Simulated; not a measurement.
K₂H₆PbO₆ in space group R-3 (No. 148; K on 6c, H on 18f, Pb on 3a, O on 18f) at seven volumes, LDA in a plane-wave PAW code, shape and atoms relaxed at each. One row is withheld.

```tsv
V (Å³/atom)	P (GPa)	gap on the k-mesh (eV)
9.112	5.82	2.48
9.412	?	?
9.713	1.52	2.31
10.013	-0.01	2.24
10.313	-1.22	2.18
10.614	-2.23	2.11
10.914	-3.15	2.07
```

Problem. Fit the shown pressures and predict the withheld one.

Solution. P = (3/2)B₀(x^(7/2) − x^(5/2))[1 + (3/4)(B′ − 4)(x − 1)] with x = (V₀/V)^(2/3). Least squares on the six rows gives V₀ = 10.014 Å³/atom, B₀ = 46.6 GPa, B′ = 5.92. At V = 9.412, x = 1.0422 and P = 3.47 GPa. The run itself gave 3.43 GPa.

Problem. Do the same for the gap.

Solution. A parabola in y = ln(V/V₀) gives E_g = 2.24 + (-2.3)y + (3)y² eV; at y = -0.0620 that is 2.39 eV. The run gave 2.39 eV.

The first step of the workflow began from a Materials Project structure, measured or hypothetical; the Crystallography Open Database copy checked does not list it. Whether it is the stable phase at ambient conditions was not checked. The LDA relaxation kept the symmetry of its start; phonons interpolated from a 2 × 2 × 2 q-mesh have a very small share of modes at or below zero, so dynamic stability is not settled. Scalar-relativistic: spin–orbit coupling is off unless named, which matters more the heavier the elements.

Potentials: the later of the program's two PAW sets.
